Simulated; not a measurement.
AlN:
```
AlN
1.0
    0.00000     2.03527     2.03527
    2.03527     0.00000     2.03527
    2.03527     2.03527     0.00000
Al N
1 1
Direct
  0.00000   0.00000   0.00000
  0.50000   0.50000   0.50000
```

Relaxed with PBE.

Question: Give the optical modes at the zone centre with their infrared and Raman activity from DFPT, PBE in a plane-wave PAW code.

Answer: Transverse frequencies, without the LO–TO term; a row sums one degenerate level.

```tsv
ω (cm⁻¹)	degeneracy	IR ((D/Å)²/amu)	Raman (Å⁴/amu)	activity	symmetry
440	3	67.21	0	IR	T1u
```

Question: How high does the top mode go among those that the LO–TO term moves?

Answer: 860 cm⁻¹ for q along x.

Space group Fm-3m (rock salt). This is a known high-pressure phase of the composition, computed here at zero pressure and temperature. The PBE relaxation kept the symmetry of its start; phonons on a q-mesh show no instability.

Potentials: the later of the program's two PAW sets.
